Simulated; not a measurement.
YSi$_{2}$Ru$_{2}$:
Space group I4/mmm (No. 139); a = 4.1786 Å, b = 4.1786 Å, c = 9.5923 Å, α = 90.00°, β = 90.00°, γ = 90.00°

| atom | site | symmetry | x | y | z |
|---|---|---|---|---|---|
| Y | 2a | 4/mmm | 0.0000 | 0.0000 | 0.0000 |
| Si | 4e | 4mm | 0.0000 | 0.0000 | 0.3682 |
| Ru | 4d | -4m2 | 0.0000 | 0.5000 | 0.2500 |
(The calculation used a cell of 5 atoms; values per cell refer to that cell.)

Relaxed at zero pressure with PBE (plane waves, PAW).

Problem. The volume is raised by 6 % and shape and atoms relax at that volume. What pressure results, and how do the axes share the change?

Solution. -7.5 GPa; a 1.7 %, b 1.7 %, c 2.6 %; the energy rises by 25 meV/atom.

Problem. Give the new structure.

Solution. 
Space group I4/mmm (No. 139); a = 4.248 Å, b = 4.248 Å, c = 9.839 Å, α = 90.00°, β = 90.00°, γ = 90.00°

```json
[
 {"atom": "Y", "site": "2a", "symmetry": "4/mmm", "x": "0.0000", "y": "0.0000", "z": "0.0000"},
 {"atom": "Si", "site": "4e", "symmetry": "4mm", "x": "0.0000", "y": "0.0000", "z": "0.3647"},
 {"atom": "Ru", "site": "4d", "symmetry": "-4m2", "x": "0.0000", "y": "0.5000", "z": "0.2500"}
]
```

The phase is kept; no other phase was compared at this pressure.

The first step of the workflow began from a Materials Project structure, measured or hypothetical; the Crystallography Open Database files this formula in space group No. 139, but the cells were not matched. Its standing as an ambient phase is unchecked. The PBE relaxation kept the symmetry of its start; of distortions, only those at the zone centre were tested. The run is not spin-polarised.

Potentials: the later of the program's two PAW sets.
